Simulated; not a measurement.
A starting guess for TiB₂:

```yaml
crystal:
  lattice:
    - [-1.41950, 1.41950, 3.47429]
    - [1.41950, -1.41950, 3.47429]
    - [1.41950, 1.41950, -3.47429]
  atoms:
    - { symbol: Ti, position: [0.00000, 0.00000, 0.00000] }
    - { symbol: B, position: [0.33530, 0.33530, 0.00000] }
    - { symbol: B, position: [0.66470, 0.66470, 0.00000] }
```

**Question.** What pressure and largest force component does DFT-PBE with PAW potentials find here?

**Answer.** 12.9 GPa and 1.05 eV/Å.

**Question.** Cell and atoms are relaxed under the start's symmetry. What changes?

**Answer.** The volume grows by 9.8 % and the energy changes by -742 meV/atom; space group I4/mmm. Structure at the end of this first relaxation, on a 12×12×12 k-mesh:
```yaml
crystal:
  lattice:
    - [-1.60105, 1.60105, 2.99953]
    - [1.60105, -1.60105, 2.99953]
    - [1.60105, 1.60105, -2.99953]
  atoms:
    - { symbol: Ti, position: [0.00000, 0.00000, 0.00000] }
    - { symbol: B, position: [0.36887, 0.36887, 0.00000] }
    - { symbol: B, position: [0.63113, 0.63113, 0.00000] }
```

A made-up cell: these elements were put on the sites of a structure type; neither database checked (COD, Materials Project) lists it. It is not the phase usual at ambient conditions (space group No. 191). Symmetry was held in the PBE relaxation; its stability against distortions is not shown here. The run is not spin-polarised.

Potentials: the later of the program's two PAW sets.
